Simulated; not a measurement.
**NaAcTe₂ in the NaFeO2-type structure**

Level of theory: DFT, PBE, scalar-relativistic, no spin polarisation; plane waves to 600 eV with PAW datasets, Γ-centred 6×6×3 mesh, 0.05 eV Gaussian smearing; PAW files: the program's generated set soft_2.

```xyz
8
Lattice="2.3904 1.3801 7.5670 -2.3904 1.3801 7.5670 0.0000 -5.5204 15.1341" Properties=species:S:1:pos:R:3 pbc="T T T"
Na    0.0000    0.0000   11.3505
Ac    0.0000    0.0000    0.0000
Te    0.0000    0.0000    5.6857
Te    0.0000    0.0000   17.0154
Na    0.0000   -2.7602   18.9176
Ac    0.0000   -2.7602    7.5670
Te    0.0000   -2.7602   13.2527
Te    0.0000   -2.7602   24.5824
```

The start was a prototype's sites filled with these elements, not a measured cell.

The cell above (space group R-3m at a tolerance of 0.05 Å) comes from a relaxation within its symmetry on a finer mesh. All atoms were then moved at random (spread 0.05 Å) and the cell was relaxed without symmetry at fixed volume.

Task: What does it relax into?

Result: It returns: the energy ends within 0.1 meV/atom of the undisturbed cell and space group R-3m is found again (tolerance 0.05 Å). The test covers only distortions that fit this cell.

| step (a selection, trial steps included) | E − E(end) (meV/atom) |
| --- | --- |
| 1 | 6.0 |
| 2 | 2.9 |
| 3 | 0.0 |
| 4 | 0.0 |

No spin–orbit coupling, a notable omission for heavy elements.

Wall-clock times with 8 atoms in the input, where recorded: PBE single point, 29 s; PBE fixed-volume relaxation, 5 min. They ran on 2 threads of Intel Xeon Platinum 8559C (Emerald Rapids). Launch command: `dft run input.yaml --threads 2 --pin off --max-ram 3072MiB --backend cpu --events-out ev --progress --plain --runs-dir out`. Each time covers all that its run computed. The hosts were shared with other jobs. The program was a development build.
